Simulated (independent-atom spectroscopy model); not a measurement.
**Simulated characterisation of Mn₂Sn**

Density 8.307 g/cm³ (from a cell in the Crystallography Open Database); formula mass 229 g/mol; mass fractions Mn 48.1 %, Sn 51.9 %.

**Core-loss edges.** Simulated for a thin specimen: atoms × partial cross section (first Born approximation, Dirac-Hartree-Slater continuum), single scattering, no white lines or giant resonances. Listed are K, p, d and f edges from 35 to 3200 eV; where a pair is split by more than 0.35 of the window only the lower edge is given, and overlap of windows is ignored.

Conditions: 200 keV beam, collection semi-angle 50 mrad, window 100 eV.

```
edge (eV)  assignment  relative intensity  cross section (b)
       47     Mn M2,3               100.0              57500
       84     Sn N2,3                33.0              38000
      485     Sn M4,5                12.4              14200
      639     Mn L2,3                 8.2               4720
      715       Sn M3                 1.2               1320
```

**X-ray fluorescence.** Simulated primary fluorescence of a thick homogeneous sample (Sherman equation, xraylib cascade cross sections); no secondary enhancement or detector response. Only a fixed set of main lines is modelled (Kα, Kβ; from Sc Lℓ, Lη, Lα, Lβ1-4,6,15, Lγ1-3; from Gd Mα and Mβ, which are rough), and Siegbahn partners within 80 eV are merged at their weighted mean. Lines under 1 keV or 0.3 % are left out.

Conditions: 30 keV photons, incidence 45°, take-off 45° from the surface.

```
energy (keV)  assignment  relative intensity  depth (μm)
       3.443    Sn Lα1,2                0.79         2.1
       3.663      Sn Lβ1                0.47         2.4
       5.895    Mn Kα1,2                 1.1         2.4
      25.044      Sn Kα2                53.0          23
      25.271      Sn Kα1               100.0          23
      28.471    Sn Kβ1,3                30.9          26
      29.111      Sn Kβ2                 5.9          26
```

The depth is the 1/e sampling depth of each line in this geometry.

**Electron-excited X-ray lines.** Line intensities are computed for a thin foil, without absorption or detector efficiency. Only a fixed set of main lines is modelled (Kα, Kβ; from Sc Lℓ, Lη, Lα, Lβ1-4,6,15, Lγ1-3; from Gd Mα and Mβ, which are rough), and Siegbahn partners within 80 eV are merged at their weighted mean. Lines under 0.5 % are left out.

Conditions: 100 keV beam, spectrum up to 40 keV.

Peaks as energy (keV) (assignment, relative intensity): 0.556 (Mn Lℓ, 9.5), 0.568 (Mn Lη, 2.8), 0.637 (Mn Lα1,2, 70.8), 0.648 (Mn Lβ1, 21.9), 0.720 (Mn Lβ3,4, 4.3), 3.045 (Sn Lℓ, 1.9), 3.272 (Sn Lη, 0.60), 3.443 (Sn Lα1,2, 49.4), 3.663 (Sn Lβ1, 20.8), 3.734 (Sn Lβ3,4, 8.7), 3.905 (Sn Lβ2,15, 5.9), 4.132 (Sn Lγ1, 2.5), 4.376 (Sn Lγ2,3, 1.7), 5.895 (Mn Kα1,2, 100.0), 6.490 (Mn Kβ1,3, 13.4), 25.044 (Sn Kα2, 3.5), 25.271 (Sn Kα1, 6.6), 28.471 (Sn Kβ1,3, 1.9).

**Photoelectron survey.** Simulated survey. Each area is atoms × Dirac-Hartree-Slater cross section × dipole angular factor (unpolarised light) × TPP-2M mean free path, with flat transmission and tabulated elemental binding energies, so there are no chemical shifts. The TPP-2M gap parameter is set to 0, which shortens the paths if the solid is an insulator. Listed are full shells bound by more than 14 eV, with kinetic energy above 150 eV and area above 1 % of the strongest (a doublet is listed only if both partners pass the cuts on binding and kinetic energy, and then whole if its stronger partner passes 1 %); Auger lines and the 2s levels of N, O and F are left out, and shallow levels are bands in real solids.

Conditions: photon energy 1486.7 eV, 60° between source and analyser.

| binding energy (eV) | assignment | relative intensity |
| --- | --- | --- |
| 23.9 | Sn 4d5/2 | 13.2 |
| 24.9 | Sn 4d3/2 | 9.2 |
| 47.2 | Mn 3p | 23.5 |
| 82.3 | Mn 3s | 11.4 |
| 83.6 | Sn 4p | 22.0 |
| 137.1 | Sn 4s | 6.5 |
| 484.9 | Sn 3d5/2 | 91.0 |
| 493.2 | Sn 3d3/2 | 62.5 |
| 638.7 | Mn 2p3/2 | 100.0 |
| 649.9 | Mn 2p1/2 | 51.2 |
| 714.6 | Sn 3p3/2 | 50.0 |
| 756.5 | Sn 3p1/2 | 23.4 |
| 769.1 | Mn 2s | 43.9 |
| 884.7 | Sn 3s | 15.2 |
